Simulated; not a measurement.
Data:

P in space group I4_132 (No. 214; P on 8a), a = b = c = 6.0958 Å, α = β = γ = 90.00°; the cell used has 4 atoms.

This is the PBE-relaxed structure.

Task: All from the unnamed program at the PBE level (PAW), unless another level is named. Give the electronic character.

Result: metallic (no gap).

Task: Predict the density of states at the Fermi level.

Result: 0.86 states/eV per atom (mean over ±0.08 eV).

The start of the workflow was typed in or built on a structure type; neither database checked (COD, Materials Project) lists it. It is not the phase usual at ambient conditions (space group No. 64). The PBE relaxation kept the symmetry of its start; its stability against distortions is not shown here. The volume moved by 35 % from the start of the relaxation.

Potentials: the earlier of the program's two PAW sets.
